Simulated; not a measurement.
## Hf$_{2}$N: a faulty run and its cure

The input below was meant for crystalline Hf$_{2}$N, with PBE, plane waves and PAW.

```yaml
crystal:
  lattice:
    - [5.31312402, 0.0, 0.0]
    - [0.0, 5.31312402, 0.0]
    - [0.0, 0.0, 3.24209839]
  atoms:
    - { symbol: Hf, position: [0.29553637, 0.29553637, 0.0] }
    - { symbol: Hf, position: [0.70446363, 0.70446363, 0.0] }
    - { symbol: Hf, position: [0.79553637, 0.20446363, 0.5] }
    - { symbol: Hf, position: [0.20446363, 0.79553637, 0.5] }
    - { symbol: "N", position: [0.0, 0.0, 0.0] }
    - { symbol: "N", position: [0.5, 0.5, 0.5] }
basis:
  ecutwfc: 420
kpoints:
  mp_grid: { grid: [8, 8, 12] }
  mesh: [4, 4, 4]
hamiltonian:
  xc: pbe
scf:
  occupations: { method: gaussian, width: 0.1 }
output:
  forces: true
  stress: true
  eigenvalues: true
```

Command:

```bash
dft run input.yaml --threads 1 --pin off --max-ram 2560MiB --backend cpu --events-out ev --progress --plain --runs-dir out
```

The program printed:

```text
Error: YAML parse error: error: line 17 column 3: unknown field `mesh`, expected one of mp_grid, list, band_path, initial_grid, further_shifts
  --> <input>:17:3
   |
15 | kpoints:
16 |   mp_grid: { grid: [8, 8, 12] }
17 |   mesh: [4, 4, 4]
   |   ^ unknown field `mesh`, expected one of mp_grid, list, band_path, initial_grid, further_shifts
18 | hamiltonian:
19 |   xc: pbe
   |
```

Question: What is wrong, and how is it cured?

Answer: The fault is a key that the program doesn't know. The parser takes only the keys that it knows. The cure is the key removed, its setting being given under the right name.

Mended input, as a difference:

```diff
 kpoints:
-  mesh: [4, 4, 4]
```

The mended run converges, with a largest force of 0.062 eV/Å, a pressure of 4.19 GPa.

